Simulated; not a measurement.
Data:

Si2Mo:
```
Si2Mo
1.0
   -1.58718     1.58718     3.88898
    1.58718    -1.58718     3.88898
    1.58718     1.58718    -3.88898
Si Mo
2 1
Cartesian
  0.00000   0.00000   5.17067
  0.00000   0.00000   2.60729
  0.00000   0.00000   0.00000
```

This is the LDA-relaxed structure.

Problem. All from LDA in a plane-wave PAW code, unless another level is named. Predict the electronic character.

Solution. metallic (no gap).

Problem. Predict the density of states at the Fermi level.

Solution. 0.08 states/eV per atom (mean over ±0.08 eV).

Problem. What about the formation energy from the elements (no fitted shifts)?

Solution. -0.59 eV/atom.

Space group I4/mmm (MoSi2 or CaC2 type). Symmetry was held in the LDA relaxation. No spin polarisation was allowed. The references are the lowest solids computed at this level, not always the standard phases. Spin–orbit coupling is left out wherever it is not named.

Potentials: the earlier of the program's two PAW sets. The files were generated under PBE; for other functionals the program regenerates the frozen cores, and for LDA and PBEsol the local potential too.
